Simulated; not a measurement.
Level of theory: DFT PBE, scalar-relativistic, plane waves, PAW.

Plane waves to 420 eV, a k mesh through Γ of 12×12×4 on the computed 4-atom cell and Gaussian smearing (0.10 eV); no spin polarisation.

Structure with the computed forces (eV/Å) in the last three columns:

```xyz
4
Lattice="4.2249 0.0000 0.0000 -2.1125 3.6589 0.0000 0.0000 0.0000 12.9546" Properties=species:S:1:pos:R:3:forces:R:3 pbc="T T T" pressure_GPa=2.13
Sr    2.1125    1.2196    6.4773    0.0000    0.0000    0.0000
Ba    2.1125    1.2196    0.0000    0.0000    0.0000    0.0000
Ba    0.0000    0.0000    2.9560    0.0000    0.0000    0.5170
Ba    0.0000    0.0000    9.9986    0.0000    0.0000   -0.5170
```

Stress tensor (GPa, compression positive):

```
1.77 0.00 0.00
0.00 1.77 0.00
0.00 0.00 2.84
```

The PBE single point behind this (4 atoms in its input) took 26 s of wall time on one thread (processor not recorded). The program was a development build.
